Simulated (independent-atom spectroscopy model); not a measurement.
**Zr₅Al₄: calculated X-ray and electron spectroscopy data**

Density 5.243 g/cm³ (from a DFT-relaxed cell); formula mass 564 g/mol; mass fractions Zr 80.9 %, Al 19.1 %.

**Electron mean free paths.** Calculated: TPP-2M for λ, Dirac partial waves of free atoms for elastic scattering, and the effective attenuation length L = λ(1 − 0.738 ω), ω being the single-scattering albedo. The TPP-2M gap parameter is set to 0, which shortens the paths if the solid is an insulator. Both formulas are extrapolated above 2 keV.

TPP-2M valence count per formula unit: 32; free-electron plasmon energy 15.7 eV.

| energy (eV) | inelastic λ (nm) | elastic (nm) | transport (nm) | albedo | attenuation length (nm) |
| --- | --- | --- | --- | --- | --- |
| 100 | 0.534 | 0.229 | 0.846 | 0.387 | 0.382 |
| 300 | 0.946 | 0.449 | 1.80 | 0.345 | 0.705 |
| 500 | 1.34 | 0.604 | 2.93 | 0.313 | 1.03 |
| 1000 | 2.23 | 0.905 | 6.50 | 0.255 | 1.81 |
| 1270 | 2.68 | 1.05 | 8.86 | 0.232 | 2.22 |
| 2000 | 3.83 | 1.39 | 16.2 | 0.191 | 3.29 |
| 3770 | 6.41 | 2.13 | 40.6 | 0.136 | 5.76 |
| 8000 | 12.0 | 3.61 | 128 | 0.086 | 11.3 |

**Photoelectron survey.** Simulated survey. Each area is atoms × Dirac-Hartree-Slater cross section × dipole angular factor (unpolarised light) × TPP-2M mean free path, with flat transmission and tabulated elemental binding energies, so there are no chemical shifts. The TPP-2M gap parameter is set to 0, which shortens the paths if the solid is an insulator. At this photon energy non-dipole terms are ignored and TPP-2M is extrapolated. Listed are full shells bound by more than 14 eV, with kinetic energy above 150 eV and area above 1 % of the strongest (a doublet is listed only if both partners pass the cuts on binding and kinetic energy, and then whole if its stronger partner passes 1 %); Auger lines and the 2s levels of N, O and F are left out, and shallow levels are bands in real solids.

Conditions: photon energy 9251.7 eV, 54.7° between source and analyser.

```
binding energy (eV)  assignment  relative intensity
               27.1    Zr 4p3/2                 2.5
               28.5    Zr 4p1/2                 1.4
               50.6       Zr 4s                 3.7
              117.8       Al 2s                 1.9
              178.8    Zr 3d5/2                 2.2
              181.1    Zr 3d3/2                 1.5
              329.8    Zr 3p3/2                18.4
              343.5    Zr 3p1/2                10.4
              430.3       Zr 3s                21.9
             1559.0       Al 1s                26.8
             2223.0    Zr 2p3/2                99.9
             2307.0    Zr 2p1/2                56.2
             2532.0       Zr 2s               100.0
```

**Electron-excited X-ray lines.** Line intensities are computed for a thin foil, without absorption or detector efficiency. Only a fixed set of main lines is modelled (Kα, Kβ; from Sc Lℓ, Lη, Lα, Lβ1-4,6,15, Lγ1-3; from Gd Mα and Mβ, which are rough), and Siegbahn partners within 80 eV are merged at their weighted mean. Lines under 0.5 % are left out.

Conditions: 60 keV beam, spectrum up to 10 keV.

```
energy (keV)  assignment  relative intensity
       1.487    Al Kα1,2                64.2
       1.554    Al Kβ1,3                0.85
       1.792       Zr Lℓ                 3.9
       1.876       Zr Lη                 1.3
       2.042    Zr Lα1,2               100.0
       2.124      Zr Lβ1                41.2
       2.171      Zr Lβ6                0.63
       2.196    Zr Lβ3,4                 6.5
       2.219   Zr Lβ2,15                 1.2
       2.304      Zr Lγ1                0.50
       2.503    Zr Lγ2,3                0.95
```

**X-ray optical constants.** Calculated from Henke scattering factors for independent atoms, n = 1 − δ + iβ; rough below about 100 eV and near edges. The attenuation length counts photoabsorption alone, and no critical angle is given where β exceeds 0.3 δ.

```csv
hν (eV),δ,β,attenuation length (μm),critical angle (°)
81.8,3.238e-02,1.376e-02,0.0877,–
91.84,2.569e-02,1.348e-02,0.0797,–
108,1.862e-02,1.224e-02,0.0746,–
392.4,3.423e-03,2.991e-03,0.0841,–
524.9,2.510e-03,1.484e-03,0.127,–
929.7,9.519e-04,2.511e-04,0.423,2.50
1380,4.228e-04,6.398e-05,1.12,1.67
4940,4.020e-05,4.540e-06,4.40,0.514
9251.7,1.131e-05,4.364e-07,24.4,0.272
```

The total electron density is 1.41 per Å³.
